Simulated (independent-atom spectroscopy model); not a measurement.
Model calculation of the angle-resolved photoelectron peak ratio of a uniform film on a substrate, with effective attenuation lengths from TPP-2M inelastic mean free paths (nominal band gaps) corrected for elastic scattering by the single-scattering albedo, Dirac-Hartree-Slater cross sections, magic-angle geometry in the dipole approximation. Angles are from the surface normal. Film Fe (7.42 g/cm³) on Si (2.33 g/cm³), photon energy 9251.7 eV, peaks Fe 1s (film) and Si 1s (substrate).

Attenuation lengths: 2.59 nm for the film peak in the film, 7.81 nm for the substrate peak in the film and 12.1 nm in the substrate.

**Question.** The model is R = R∞·[1 − exp(−d/(L_f cos θ))]/exp(−d/(L_s cos θ)), with L_f and L_s the lengths of the film and substrate peaks in the film, and R∞ = 3.250 the ratio of the two bulk signals. How thick is the film?

```
emission angle (°)  film/substrate ratio
                 0                 0.992
                10                  1.01
                20                  1.05
                30                  1.14
                40                  1.28
                45                  1.38
                50                  1.51
                55                  1.68
```

**Answer.** d = 0.83 nm. At normal emission 1 − exp(−d/L_f) = 0.274 and exp(−d/L_s) = 0.899, which gives R ≈ 0.992.
